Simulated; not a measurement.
Na2Te (anti-fluorite, Fm-3m) is relaxed with PBE in a plane-wave PAW code. What lattice parameters of the conventional cell result?

a = 7.331 Å.

Is it a metal or does it have a gap at this level?

A gap of 2.03 eV, direct.

The workflow started from an entry of the Crystallography Open Database (COD). Whether it is the stable phase at ambient conditions was not checked. Symmetry was held in the PBE relaxation; whether a distortion lowers the energy is not shown. Spin–orbit coupling is left out wherever it is not named.

Potentials: the later of the program's two PAW sets.
